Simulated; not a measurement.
TiO2:
```yaml
crystal:
  lattice:
    - [5.84074, 0.00000, 0.00000]
    - [0.00000, 3.71964, 0.00000]
    - [0.00000, 0.00000, 9.04329]
  atoms:
    - { symbol: Ti, position: [0.50780, 0.25000, 0.86441] }
    - { symbol: Ti, position: [0.49220, 0.75000, 0.13559] }
    - { symbol: Ti, position: [0.99220, 0.75000, 0.36441] }
    - { symbol: Ti, position: [0.00780, 0.25000, 0.63559] }
    - { symbol: O, position: [0.46394, 0.75000, 0.91699] }
    - { symbol: O, position: [0.53606, 0.25000, 0.08301] }
    - { symbol: O, position: [0.03606, 0.25000, 0.41699] }
    - { symbol: O, position: [0.96394, 0.75000, 0.58301] }
    - { symbol: O, position: [0.77735, 0.25000, 0.77534] }
    - { symbol: O, position: [0.22265, 0.75000, 0.22466] }
    - { symbol: O, position: [0.72265, 0.75000, 0.27534] }
    - { symbol: O, position: [0.27735, 0.25000, 0.72466] }
```

Relaxed with r²SCAN. Special points in fractions of this cell's reciprocal vectors: Γ (0.000, 0.000, 0.000); X (0.500, 0.000, 0.000); S (0.500, 0.500, 0.000); Y (0.000, 0.500, 0.000); Z (0.000, 0.000, 0.500); U (0.500, 0.000, 0.500); R (0.500, 0.500, 0.500); T (0.000, 0.500, 0.500).

Question: List the band energies nearest the valence-band maximum at these points for DFT-r²SCAN with PAW potentials.

Answer: In eV from the valence-band maximum; about four levels below and three above (degenerate sets whole), none deeper than 8.9 eV; points with the same levels are listed once.

```tsv
k	below	above
Γ	-0.55 -0.42 -0.35 -0.20	3.56 3.61 4.16
X	-0.55 -0.55 -0.44 -0.44	4.02 4.02 4.10 4.10
S	-0.41 -0.41 -0.41 -0.41	4.25 4.25 4.25 4.25
Y	-0.54 -0.54 -0.13 -0.13	3.95 3.95 3.96 3.96
Z	-0.61 -0.61 -0.21 -0.21	3.58 3.58 4.17 4.17
U	-0.56 -0.56 -0.49 -0.49	4.02 4.02 4.09 4.09
R	-0.27 -0.27 -0.27 -0.27	4.20 4.20 4.20 4.20
T	-0.64 -0.64 -0.09 -0.09	3.79 3.79 4.44 4.44
```

Space group Pnma. The first step of the workflow began from a Materials Project structure, measured or hypothetical; the Crystallography Open Database files this formula in space group No. 62, but the cells were not matched. It is not the phase usual at ambient conditions (space group No. 61, 136, 141). Symmetry was held in the r²SCAN relaxation; whether a distortion lowers the energy is not shown. The run is not spin-polarised.

Potentials: the later of the program's two PAW sets.
